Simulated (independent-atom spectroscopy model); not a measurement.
**Photoelectron survey of ThMn₂Si₂**

Material: ThMn₂Si₂, density 7.792 g/cm³ (from a cell in the Crystallography Open Database). Simulated without chemical shifts from Dirac-Slater cross sections, dipole angular factors and TPP-2M paths; analyser transmission is flat. The TPP-2M gap parameter is set to 0, which shortens the paths if the solid is an insulator. At this photon energy non-dipole terms are ignored and TPP-2M is extrapolated. Listed are full shells bound by more than 14 eV, with kinetic energy above 150 eV and area above 1 % of the strongest (a doublet is listed only if both partners pass the cuts on binding and kinetic energy, and then whole if its stronger partner passes 1 %); Auger lines and the 2s levels of N, O and F are left out, and shallow levels are bands in real solids.

Input settings:

```yaml
task: "xps"
elements: ["Th", "Mn", "Si"]
counts: [1, 2, 2]
density: 7.792   # g/cm^3
photon_energy: 2984.3   # eV
source_analyser_angle: 54.7   # deg
valence_electrons: 26
tpp_gap_parameter: 0.0   # eV
```

Conditions: photon energy 2984.3 eV, 54.7° between source and analyser.

```csv
binding energy (eV),assignment,relative intensity
16.6,Th 6p3/2,3.0
24.5,Th 6p1/2,1.3
41.4,Th 6s,1.4
47.2,Mn 3p,10.8
82.3,Mn 3s,8.3
85.4,Th 5d5/2,21.5
92.5,Th 5d3/2,15.5
99.2,Si 2p3/2,2.7
99.8,Si 2p1/2,1.4
149.7,Si 2s,9.2
182.0,Th 5p3/2,16.4
229.0,Th 5p1/2,6.7
290.0,Th 5s,5.9
333.1,Th 4f7/2,66.4
342.4,Th 4f5/2,53.0
638.7,Mn 2p3/2,50.8
649.9,Mn 2p1/2,26.6
675.2,Th 4d5/2,100.0
712.1,Th 4d3/2,70.4
769.1,Mn 2s,46.3
966.4,Th 4p3/2,52.6
1168.0,Th 4p1/2,18.1
1330.0,Th 4s,14.0
1839.0,Si 1s,79.3
```

**Question.** How do the shares of the listed intensity compare with the atomic fractions?

**Answer.** Th: 65.5 % of the intensity, 20.0 % of the atoms; Mn: 20.9 % of the intensity, 40.0 % of the atoms; Si: 13.6 % of the intensity, 40.0 % of the atoms. Subshell cross sections and mean free paths differ from peak to peak.
